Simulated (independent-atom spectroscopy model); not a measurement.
# X-ray reflectivity of Ru / GaN

Calculated: specular X-ray reflectivity by Parratt recursion with Névot-Croce roughness and Henke factors; no beam divergence or background; θ is the grazing angle of incidence, not 2θ. Photon energy 10000 eV; layers from the top.

```csv
layer,density (g/cm³),thickness (nm),roughness of its top (nm)
Ru,11.1,2.8,0.14
GaN,6.15,substrate,0.15
```

| θ (°) | log₁₀ R |
| --- | --- |
| 0.1 | -0.01 |
| 0.15 | -0.02 |
| 0.2 | -0.03 |
| 0.25 | -0.06 |
| 0.3 | -0.54 |
| 0.35 | -0.81 |
| 0.4 | -1.01 |
| 0.45 | -1.18 |
| 0.5 | -1.33 |
| 0.55 | -1.48 |
| 0.6 | -1.61 |
| 0.65 | -1.75 |
| 0.7 | -1.89 |
| 0.75 | -2.03 |
| 0.8 | -2.17 |
| 0.85 | -2.32 |
| 0.9 | -2.47 |
| 0.95 | -2.63 |
| 1 | -2.80 |
| 1.05 | -2.98 |
| 1.1 | -3.18 |
| 1.15 | -3.39 |
| 1.2 | -3.60 |
| 1.25 | -3.81 |
| 1.3 | -3.96 |
| 1.35 | -4.04 |
| 1.4 | -4.03 |
| 1.45 | -3.97 |
| 1.5 | -3.91 |
| 1.55 | -3.85 |
| 1.6 | -3.81 |
| 1.65 | -3.78 |
| 1.7 | -3.76 |
| 1.75 | -3.76 |
| 1.8 | -3.78 |
| 1.85 | -3.80 |
| 1.9 | -3.84 |
| 1.95 | -3.88 |
| 2 | -3.94 |
| 2.05 | -4.01 |

The reflectivity stays below one half from 0.3° on. Away from its ends the grid shows 1 minimum deeper than 0.02 in log₁₀ R, and log₁₀ R is -4.0 at 2.05°.
